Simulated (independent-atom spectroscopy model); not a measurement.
## X-ray reflectivity of SnO₂ / SrTiO₃

Simulated: specular X-ray reflectivity by Parratt recursion with Névot-Croce roughness and Henke factors; no beam divergence or background; θ is the grazing angle of incidence, not 2θ. Photon energy 8047.8 eV; layers from the top.

| layer | density (g/cm³) | thickness (nm) | roughness of its top (nm) |
| --- | --- | --- | --- |
| SnO₂ | 6.07 | 25.6 | 0.29 |
| SrTiO₃ | 5.12 | substrate | 0.13 |

(θ (°), log₁₀ R): (0.090, -0.02), (0.130, -0.03), (0.170, -0.04), (0.210, -0.06), (0.250, -0.08), (0.290, -0.13), (0.330, -0.29), (0.370, -0.85), (0.410, -1.11), (0.450, -1.38), (0.490, -1.72), (0.530, -1.76), (0.570, -1.91), (0.610, -2.20), (0.650, -2.28), (0.690, -2.29), (0.730, -2.47), (0.770, -2.70), (0.810, -2.70), (0.850, -2.70), (0.890, -2.88), (0.930, -3.08), (0.970, -3.06), (1.010, -3.04), (1.050, -3.20), (1.090, -3.40), (1.130, -3.38), (1.170, -3.33), (1.210, -3.46), (1.250, -3.68), (1.290, -3.67), (1.330, -3.60), (1.370, -3.69), (1.410, -3.91), (1.450, -3.95), (1.490, -3.85), (1.530, -3.90), (1.570, -4.11), (1.610, -4.20), (1.650, -4.09), (1.690, -4.09), (1.730, -4.28), (1.770, -4.44), (1.810, -4.33), (1.850, -4.28), (1.890, -4.44), (1.930, -4.64), (1.970, -4.57), (2.010, -4.47), (2.050, -4.58)

The reflectivity stays below one half from 0.37° on. Away from its ends the grid shows 7 minima deeper than 0.02 in log₁₀ R, and log₁₀ R is -4.6 at 2.05°.
